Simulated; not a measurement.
**InF₃ and its competing phases**

All numbers below come from an electronic-structure code, DFT PBE, scalar-relativistic, plane waves, PAW. All cells share a 420 eV cutoff and Γ-centred k meshes spaced at most about 0.3 Å⁻¹ (2π included). No spin polarisation.

Energies over the elements count from the elements' standard structures at the same level (F₂ as a molecule), with no fitted energy shifts.

Temperature and zero-point effects are left out.

The competitors are the elements and 1 reference phase of this chemical system (from databases or known types: InF3), relaxed at the same level; other known phases may be missing.

The candidate was reached from: 6-connected net, bridging atoms on its edges.

```cif
data_structure
_symmetry_space_group_name_H-M 'P6_3/mmc'
_symmetry_Int_Tables_number 194
_cell_length_a 5.6268
_cell_length_b 5.6268
_cell_length_c 5.3553
_cell_angle_alpha 90.000
_cell_angle_beta 90.000
_cell_angle_gamma 120.000
_cell_volume 146.84
loop_
_atom_site_label
_atom_site_type_symbol
_atom_site_symmetry_multiplicity
_atom_site_Wyckoff_symbol
_atom_site_fract_x
_atom_site_fract_y
_atom_site_fract_z
_atom_site_occupancy
In1 In 2 d 0.66667 0.33333 0.25000 1
F1 F 6 g 0.50000 0.00000 0.00000 1
```

Question: Where does it stand against these competitors?

Answer: Not the lowest form: another structure of the same formula lies lower. Its formation energy is -2.377 eV/atom. The lowest competing phase at this composition is this:

```json
{"phase": "InF3", "space group": "R-3c (No. 167)", "source": "COD", "share of atoms": "1.0000", "ΔE_f (eV/atom)": "-2.493"}
```

The candidate lies 116 meV/atom above this phase. The candidate matches no cell in the subsets of the Crystallography Open Database and the Materials Project at hand. Checks: imaginary modes on a 2×2×1 q mesh (to 117i cm⁻¹). So it is a saddle point, neither stable nor metastable.
